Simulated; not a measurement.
Relaxed OsSi (space group P2_13):

```
CELL_PARAMETERS angstrom
      9.44122     0.00000     0.00000
      4.72061     4.72061     0.00000
      0.00000     0.00000     4.72061
ATOMIC_POSITIONS crystal
  Si 0.91369 0.33631 0.66369
  Si 0.41369 0.33631 0.66369
  Si 0.83631 0.66369 0.16369
  Si 0.33631 0.66369 0.16369
  Si 0.25000 0.16369 0.33631
  Si 0.75000 0.16369 0.33631
  Si 0.00000 0.83631 0.83631
  Si 0.50000 0.83631 0.83631
  Os 0.12474 0.62526 0.37474
  Os 0.62474 0.62526 0.37474
  Os 0.12526 0.37474 0.87474
  Os 0.62526 0.37474 0.87474
  Os 0.75000 0.87474 0.62526
  Os 0.25000 0.87474 0.62526
  Os 0.00000 0.12526 0.12526
  Os 0.50000 0.12526 0.12526
```

The atoms are displaced by Q × the pattern below (from a DFPT mode at M = (0.5, 0.5, 0.0), largest move 1; Q in Å), at fixed cell. It is one choice among 2 degenerate patterns. (q is in reciprocal vectors of the primitive cell; the cell shown is doubled to hold the pattern.)

```tsv
atom	x	y	z
Si1	0.388	0.704	0.245
Si2	-0.388	-0.704	-0.245
Si3	0.388	0.704	-0.245
Si4	-0.388	-0.704	0.245
Si5	0.369	0.014	0.929
Si6	-0.369	-0.014	-0.929
Si7	-0.369	-0.014	0.929
Si8	0.369	0.014	-0.929
Os9	0.060	-0.048	-0.089
Os10	-0.060	0.048	0.089
Os11	-0.060	0.048	-0.089
Os12	0.060	-0.048	0.089
Os13	-0.042	0.016	0.021
Os14	0.042	-0.016	-0.021
Os15	-0.042	0.016	-0.021
Os16	0.042	-0.016	0.021
```

The numbers are results of LDA (plane waves to 420 eV, PAW, scalar-relativistic), not measurements. k mesh 7×7×7 (Γ-centred), Fermi-Dirac smearing 0.05 eV. OsSi is run without spin polarisation. OsSi was relaxed with its symmetry unable to fall. Spin-orbit coupling is left out, though Os is heavy.

| Q (Å) | −dE/dQ from forces (eV/Å) |
|---|---|
| -0.100 | 10.356 |
| -0.083 | 8.616 |
| -0.067 | 6.885 |
| -0.050 | 5.158 |
| -0.033 | 3.436 |
| -0.017 | 1.718 |
| 0.000 | 0.000 |
| 0.017 | -1.718 |
| 0.033 | -3.436 |
| 0.050 | -5.158 |
| 0.067 | -6.885 |
| 0.083 | -8.616 |
| 0.100 | -10.356 |

Q: What harmonic wavenumber does the curvature at Q = 0 give?

A: 371 cm⁻¹. E″ = 103.04 eV/Å², M = Σ mᵢ|uᵢ|² = 204.0 u, ν̃ = 521.5·√(|E″|/M).

(For displaced atoms, the force is minus the slope of the energy, and its curvature is a force constant, which sets phonon frequencies.)
